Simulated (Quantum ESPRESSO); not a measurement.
```xyz
4
Lattice="4.2323 0.0000 0.0000 -2.1161 3.6653 0.0000 0.0000 0.0000 4.8242" Properties=species:S:1:pos:R:3 pbc="T T T"
H      0.0000     0.0000     0.4775
Al     0.0000     0.0000     2.2320
Ge     2.1161     1.2218     2.7109
Sr     0.0000     2.4435     0.0272
```

Cell and atoms were relaxed with PBEsol from Materials Project entry mp-980057, within its symmetry.

Q: What does PBE (Quantum ESPRESSO, PseudoDojo norm-conserving, 78 Ry, no spin-orbit coupling) give for the electronic structure near the Fermi level?

A: The PBE gap is 0.58 eV; at least one edge lies off the plotted path, at a point of the SCF mesh. The smallest direct gap is 1.35 eV. Spin-orbit splittings are left out.

The structure is a Materials Project entry; no match was found in the copy of COD used, and its stability was not checked.
